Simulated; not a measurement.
TiPbO₃ (cubic perovskite, space group No. 221) under volume change, the unnamed program at the LDA level (PAW), scaled uniformly.

| V (Å³/atom) | E − E(relaxed) (meV/atom) | P (GPa) |
|---|---|---|
| 10.668 | 72.3 | 23.91 |
| 11.020 | 30.3 | 14.60 |
| 11.372 | … | … |
| 11.723 | 0.0 | -0.01 |
| 12.075 | … | … |
| 12.427 | 24.4 | -10.56 |
| 12.779 | 52.2 | -14.66 |

Q: Fill in the missing entries.

A: 
- 11.372, E − E(relaxed) (meV/atom): 7.1
- 11.372, P (GPa): 6.70
- 12.075, E − E(relaxed) (meV/atom): 6.4
- 12.075, P (GPa): -5.71

Q: What does a third-order Birch–Murnaghan fit give for V₀, B₀ and B′?

A: V₀ = 11.72 Å³/atom, B₀ = 206 GPa, B′ = 4.4.

Space group Pm-3m (cubic perovskite). This is a known high-temperature phase of the composition, computed here at zero pressure and temperature. The cell was relaxed with LDA under the symmetry of its start. At this level the phase is dynamically unstable (imaginary phonons). No spin polarisation was allowed. Scalar-relativistic: spin–orbit coupling is off unless named, which matters more the heavier the elements.

Potentials: the earlier of the program's two PAW sets. The files were generated under PBE; for other functionals the program regenerates the frozen cores, and for LDA and PBEsol the local potential too.
